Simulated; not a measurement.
SiO$_{2}$ (rutile), relaxed and computed with several functionals (plane waves, PAW). Much of their spread follows the volume that each gives.

| functional | V (Å³/atom) | B₀ by P(V) fit (GPa) |
|---|---|---|
| PBE | 8.04 | 252 |
| LDA | 7.66 | 303 |
| HSE06 | 7.75 | ? |
| r²SCAN | 7.79 | 296 |

Q: Fit a straight line to ln B₀ against ln V and predict the withheld value.

A: Least squares on the 3 shown rows: ln B₀ = -3.97 × ln V + (13.814), with a scatter of 2 %. For HSE06 this gives 294. The run itself gave 297, within the scatter.

Not the usual ambient phase: SiO2, rutile. All cells were relaxed under the symmetry of their starts (and spin orders); stability against distortions was not tested throughout.

Potentials: the earlier of the program's two PAW sets. The files were generated under PBE; for other functionals the program regenerates the frozen cores, and for LDA and PBEsol the local potential too.

The program is a plane-wave DFT code.
